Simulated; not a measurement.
**PaCl2 (fluorite structure)**

Computed with an electronic-structure code (plane waves, PAW, 420 eV cutoff): PBEsol, scalar-relativistic, collinear spin, Γ-centred 8×8×8 mesh, 0.05 eV Gaussian smearing; PAW files: the program's generated set soft_2.

```xyz
3
Lattice="0.0000 3.3770 3.3770 3.3770 0.0000 3.3770 3.3770 3.3770 0.0000" Properties=species:S:1:pos:R:3 pbc="T T T"
Pa    0.0000    0.0000    0.0000
Cl    1.6885    1.6885    1.6885
Cl    5.0655    5.0655    5.0655
```

The structure was built from a prototype; whether the compound forms in it isn't claimed.

Magnetic state: ferromagnetic, site spin moments Pa 1.87; Cl 0.07 μB.

The pressure at this geometry is -4.3 GPa.

Task: Which orbitals carry the states at the Fermi level, and how many states are there?

Result: Within 0.1 eV of it: Pa 5f 82 %, Pa 6d 15 % (shares among the projected shells; no valence p shell of Pa is among them). The density of states at the Fermi level is about 7.5 states/eV per cell, averaged over 0.3 eV.

Density of states (tetrahedra, averaged over 0.5 eV; states/eV per cell of 3 atoms; energy in eV from the Fermi level; projections on Löwdin-orthogonalised atomic orbitals, summed over sites):

```
    E  total  Pa 5f up  Cl 3p  Pa 5f down  Pa 6d up  Pa 6d down
-6.60    3.1       0.1    2.7         0.0       0.1         0.1
-6.10    4.9       0.1    4.4         0.1       0.1         0.1
-5.60    4.1       0.1    3.8         0.1       0.0         0.1
-5.10    0.0       0.0    0.0         0.0       0.0         0.0
-4.60    0.0       0.0    0.0         0.0       0.0         0.0
-4.10    0.0       0.0    0.0         0.0       0.0         0.0
-3.60    0.0       0.0    0.0         0.0       0.0         0.0
-3.10    0.0       0.0    0.0         0.0       0.0         0.0
-2.60    0.0       0.0    0.0         0.0       0.0         0.0
-2.10    0.0       0.0    0.0         0.0       0.0         0.0
-1.60    0.0       0.0    0.0         0.0       0.0         0.0
-1.10    0.2       0.0    0.0         0.0       0.1         0.0
-0.60    2.3       0.9    0.1         0.0       1.1         0.0
-0.10    5.5       4.4    0.1         0.0       0.7         0.1
 0.40    9.2       5.8    0.2         0.8       1.0         1.0
 0.90    8.6       2.2    0.2         4.1       0.8         0.8
 1.40   10.0       0.1    0.3         7.3       0.9         0.7
```

Without a U or exact exchange the f states pile up at the Fermi level, so the metal found here may be the functional's error. Scalar-relativistic only: spin–orbit splittings of the heavy atoms' levels are missing. The run wasn't fully tested for a lower electronic state. Site moments are of spin, integrated over atomic spheres. No antiparallel order was tried.

Run time: the run behind this (3 atoms in its input, 2 SCF iterations) took 2.7 s on 4 threads (processor not recorded). The program was a development build.
